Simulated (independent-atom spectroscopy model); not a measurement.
Calculated thin-foil intensities (RBEB ionisation, xraylib yields and rates) for an ideal detector. Only a fixed set of main lines is modelled (Kα, Kβ; from Sc Lℓ, Lη, Lα, Lβ1-4,6,15, Lγ1-3; from Gd Mα and Mβ, which are rough), and Siegbahn partners within 80 eV are merged at their weighted mean. Lines under 0.5 % are left out. Conditions: 200 keV beam, spectrum up to 20 keV.

**Question.** Which composition gives this spectrum?

```
energy (keV)  relative intensity
       1.041                12.3
       1.239                10.6
       1.272                 4.1
       2.622               100.0
       2.816                 8.1
       3.795                 1.2
       4.285                32.2
       4.620                14.4
       4.690                 5.7
       4.935                 4.9
       5.281                 2.2
       5.546                0.70
       5.549                 1.3
       6.269                16.6
       6.940                 1.4
       6.977                 7.4
       7.097                 2.0
       7.367                 2.8
       8.105                 1.3
       8.413                0.84
```

In this model the signal per atom, relative to the largest, is 0.738 for the peak at 1.041, 0.999 for the peak at 6.269, 1.00 for the peak at 2.622, 0.965 for the peak at 4.285.

A. Cs₂Na₂TbCl₅
B. Cs₂Na₂Tb₃Cl₈
C. Cs₂Na₂TbCl₁₂
D. Cs₂NaTbCl₆

**Answer.** D. Assignments: 1.041 Na Kα1,2, 1.239 Tb Mα1,2, 1.272 Tb Mβ, 2.622 Cl Kα1,2, 2.816 Cl Kβ1,3, 3.795 Cs Lℓ, 4.285 Cs Lα1,2, 4.620 Cs Lβ1, 4.690 Cs Lβ3,4, 4.935 Cs Lβ2,15, 5.281 Cs Lγ1, 5.546 Tb Lℓ, 5.549 Cs Lγ2,3, 6.269 Tb Lα1,2, 6.940 Tb Lβ4, 6.977 Tb Lβ1, 7.097 Tb Lβ3, 7.367 Tb Lβ2,15, 8.105 Tb Lγ1, 8.413 Tb Lγ2,3. Intensity over signal per atom gives Na 12.3/0.738 ≈ 17, Tb 16.6/0.999 ≈ 17, Cl 100.0/1.00 ≈ 100, Cs 32.2/0.965 ≈ 33, in the ratio 1 : 1 : 6 : 2.
